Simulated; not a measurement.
Pb₂W: course of a relaxation

The calculation used an electronic-structure code, DFT PBE, scalar-relativistic, plane waves, PAW. Run with 420 eV cutoff, 16×16×16 k-mesh, Gaussian smearing of 0.10 eV, no spin polarisation.

What was changed in Si2Mo: Mo → W, Si → Pb on all its sites, cell and atoms relaxed.

Spin–orbit coupling is left out, which can shift energies with elements as heavy as these.

Command:

```bash
dft run input.yaml --threads 1 --pin off --max-ram 2560MiB --backend cpu --events-out ev --progress --plain --runs-dir out
```

Input:

```yaml
crystal:
  lattice:
    - [-1.847596991, 1.847596991, 4.9908373618]
    - [1.847596991, -1.847596991, 4.9908373618]
    - [1.847596991, 1.847596991, -4.9908373618]
  atoms:
    - { symbol: Pb, position: [0.3465565603, 0.3465565603, 0.0] }
    - { symbol: Pb, position: [0.6534434397, 0.6534434397, 0.0] }
    - { symbol: W, position: [0.0, 0.0, 0.0] }
basis:
  ecutwfc: 420
kpoints:
  mp_grid: { grid: [16, 16, 16] }
hamiltonian:
  xc: pbe
scf:
  occupations: { method: gaussian, width: 0.1 }
output:
  forces: true
  stress: true
  eigenvalues: true
relax:
  adjacent_minimum: "off"
  f_tol: 0.01
  max_steps: 60
  cell: { stress_tol: 0.1 }
```

F is the free energy. Steps run on the plane waves of an earlier cell, but the last one, and at times one on the way, on a freshly chosen basis, so a repeated geometry can differ a little in energy.

Steps:

| step | F − F(1) (eV) | largest force component (eV/Å) | V (Å³/atom) | P (GPa) |
| --- | --- | --- | --- | --- |
| 1 | 0.0000 | 0.009 | 22.716 | 0.00 |
| 2 | -0.0002 | 0.067 | 22.708 | 0.05 |
| 3 | -0.0005 | 0.005 | 22.700 | 0.17 |
| 4 | -0.0006 | 0.001 | 22.741 | 0.03 |
| 5 | -0.0006 | 0.001 | 22.741 | 0.03 |

Relaxed structure:

```xyz
3
Lattice="-1.8426 1.8426 5.0237 1.8426 -1.8426 5.0237 1.8426 1.8426 -5.0237" Properties=species:S:1:pos:R:3 pbc="T T T"
Pb    0.0000    0.0000    3.4872
Pb    0.0000    0.0000    6.5602
W     0.0000    0.0000    0.0000
```

The structure is tetragonal, space group I4/mmm (No. 139). The conventional cell has a = 3.685 Å, b = 3.685 Å, c = 10.047 Å, α = 90.00°, β = 90.00°, γ = 90.00°. Around Pb (site symmetry 4mm) lie 4 W at 3.03 Å and 5 Pb at 3.07 to 3.26 Å. W (site symmetry 4/mmm) is surrounded by 8 Pb at 3.03 Å.

The run converged. The run took 2.9 min on 1 thread of Arm Neoverse V1 (shared host), peak memory 0.72 GiB.